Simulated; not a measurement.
AlFe:
```
AlFe
1.0
    2.84501     0.00000     0.00000
    0.00000     2.84501     0.00000
    0.00000     0.00000     2.84501
Al Fe
1 1
Direct
  0.00000   0.00000   0.00000
  0.50000   0.50000   0.50000
```
The run started spin-polarised and ended ferromagnetic.

Relaxed with PBEsol. Special points in fractions of this cell's reciprocal vectors: Γ (0.000, 0.000, 0.000); X (0.000, 0.500, 0.000); M (0.500, 0.500, 0.000); R (0.500, 0.500, 0.500).

### Question
List the band energies nearest the Fermi level at these points for DFT-PBEsol with PAW potentials.

### Answer
In eV from the Fermi level; about four levels below and three above (degenerate sets whole), none deeper than 8.9 eV; points with the same levels are listed once.

```tsv
k	below	above
Γ ↑	-2.63 -2.63 -0.31 -0.31 -0.31	6.51 6.51 6.51
X ↑	-1.97 -1.31 -1.31 -0.17	0.98 8.70 11.16 11.16
M ↑	-2.15 -2.15 -1.07 -1.07	0.51 3.36 4.35
R ↑	-3.71 -3.71 -3.71	0.55 0.55 2.97 2.97 2.97
Γ ↓	-2.28 -2.28	0.46 0.46 0.46
X ↓	-6.09 -1.56 -0.64 -0.64	0.61 1.47 8.63
M ↓	-2.14 -2.14 -0.37 -0.37	1.03 3.70 4.86
R ↓	-3.33 -3.33 -3.33	1.08 1.08 3.04 3.04 3.04
```

Space group Pm-3m (CsCl type). The PBEsol relaxation kept the symmetry of its start. The final state is ferromagnetic, chosen from 3 collinear starts compared on coarse meshes (ties went to the first, and starts can fall back to one state), not a proven ground state.

Potentials: the later of the program's two PAW sets.
